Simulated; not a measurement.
Polymorphs of TiC, each relaxed with DFT-PBEsol with PAW potentials:

A: CsCl type (Pm-3m)
a = b = c = 2.6822 Å, α = β = γ = 90.00°

```json
[
 {"atom": "Ti", "site": "1a", "symmetry": "m-3m", "x": "0.0000", "y": "0.0000", "z": "0.0000"},
 {"atom": "C", "site": "1b", "symmetry": "m-3m", "x": "0.5000", "y": "0.5000", "z": "0.5000"}
]
```

B: rock salt (Fm-3m)
a = b = c = 4.293 Å, α = β = γ = 90.00°

```tsv
atom	site	symmetry	x	y	z
Ti	4b	m-3m	0.5000	0.5000	0.5000
C	4a	m-3m	0.0000	0.0000	0.0000
```

C: Pm-3m
a = 4.214 Å, b = 4.214 Å, c = 4.214 Å, α = 90.00°, β = 90.00°, γ = 90.00°

| atom | site | symmetry | x | y | z |
|---|---|---|---|---|---|
| Ti | 3c | 4/mm.m | 0.0000 | 0.5000 | 0.5000 |
| C | 3d | 4/mm.m | 0.0000 | 0.0000 | 0.5000 |

Question: Rank these by energy per atom at 0 K (lowest first), as PBEsol gives it.

Answer: B (+0 meV/atom), A (+1172 meV/atom), C (+1410 meV/atom)

Constructed cells (a structure type filled with these elements, in neither database checked): A. Typed or built starts, not in the databases checked: C. Not the usual ambient phase: A; C. Unstable at this level: A. All cells were relaxed under the symmetry of their starts (and spin orders); stability against distortions was not tested throughout. Rows with no word on spin ran without spin polarisation.

Energies hold the estimated change up to a 700 eV cutoff; steps of a few meV lie near the error of the meshes.

Potentials: the earlier of the program's two PAW sets. The files were generated under PBE; for other functionals the program regenerates the frozen cores, and for LDA and PBEsol the local potential too.
